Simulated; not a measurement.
ScSi:
Space group Cmcm (No. 63); a = 3.997 Å, b = 9.911 Å, c = 3.666 Å, α = β = γ = 90.00°

```json
[
 {"atom": "Sc", "site": "4c", "symmetry": "m2m", "x": "0.0000", "y": "0.1391", "z": "0.7500"},
 {"atom": "Si", "site": "4c", "symmetry": "m2m", "x": "0.0000", "y": "0.5814", "z": "0.2500"}
]
```
(The calculation used a cell of 4 atoms; values per cell refer to that cell.)

Relaxed with PBE.

Task: Decompose the optical modes at the zone centre into irreducible representations, and say which are infrared and Raman allowed.

Result: Point group mmm: Γ_opt = 2Ag + 2B1g + B1u + B2u + 2B3g + B3u. Infrared: B1u, B2u, B3u. Raman: Ag, B1g, B3g.

Task: Assign frequencies (DFPT, PBE in a plane-wave PAW code).

Result: B1g 183, B3g 209, Ag 218, B2u 279, B1u 298, B1g 318, B3u 339, Ag 376, B3g 384 cm⁻¹.

Subscripts of B labels follow the axes of the standard setting.

The workflow started from a Materials Project entry (that database holds measured and hypothetical structures alike); the Crystallography Open Database copy checked does not list it. Whether it is the stable phase at ambient conditions was not checked. The PBE relaxation kept the symmetry of its start; of distortions, only those at the zone centre were tested. No spin polarisation was allowed. As this level gives no gap, phonon frequencies hold no LO–TO term and depend on the k-mesh and smearing (Fermi–Dirac, 0.1 eV here).

Potentials: the later of the program's two PAW sets.
